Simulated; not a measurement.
**Calculated ²⁰⁹Bi nuclear quadrupole resonance for BiTe under strain**

Cell: a structure deposited in the COD, relaxed with PBE at fixed cell and then changed (z compressed by 2 %, ions relaxed).

```
Bi Te
1.0
     0.00000    3.23500    3.17030
     3.23500    0.00000    3.17030
     3.23500    3.23500    0.00000
Bi Te
1 1
Direct
  0.00000 0.00000 0.00000
  0.50000 0.50000 0.50000
```

Atoms are numbered from 1 in the order listed; like atoms form one site, named after its first atom.

The numbers come from a DFT calculation (PBE, plane waves and PAW, scalar-relativistic, 420 eV cutoff, Γ-centred 13×13×13 k-points, Fermi–Dirac smearing 0.05 eV).

²⁰⁹Bi: I = 9/2, Q = -516.0 mb (year-2017 value). Static lattice, zero field.

**Question.** The simulated lines lie at 2.64, 5.29, 7.93, 10.6 MHz. What are |C_Q|, η and |V_zz| at Bi?

**Answer.** For I = 9/2 and η = 0 the lines are |C_Q|/24 times 1, 2, 3 and 4; η shifts the lowest up most. Here |C_Q| = 63.5 MHz, η = 0.00 and |V_zz| = 5.09 × 10²¹ V/m². The calculation gives V_zz positive; the lines don't show the sign. The site has 6 Te at 3.17–3.24 Å.

An axis of threefold or higher order runs through Bi, so V_zz lies along it and η is zero.

The run finds no gap above 0.1 eV (a metal, or nearly one), so the gradients can move by 10 % or more with the k-mesh. Spin–orbit coupling is left out, which by the program's warning shifts gradients at and beside heavy atoms such as Bi by some per cent, and by up to a factor of two. Newer work puts Q(²⁰⁹Bi) near −420 mb, which would lower these couplings by about a fifth.

Time and hardware: the run behind this (2 atoms in its input) took 13 s on one thread of Intel Xeon Platinum 8488C (Sapphire Rapids), with a peak memory of 0.61 GiB. Command: `dft run input.yaml --threads 1 --pin off --max-ram 3072MiB --backend cpu --events-out ev --progress --plain --runs-dir out`. The host was shared with other jobs. The program was a development build.
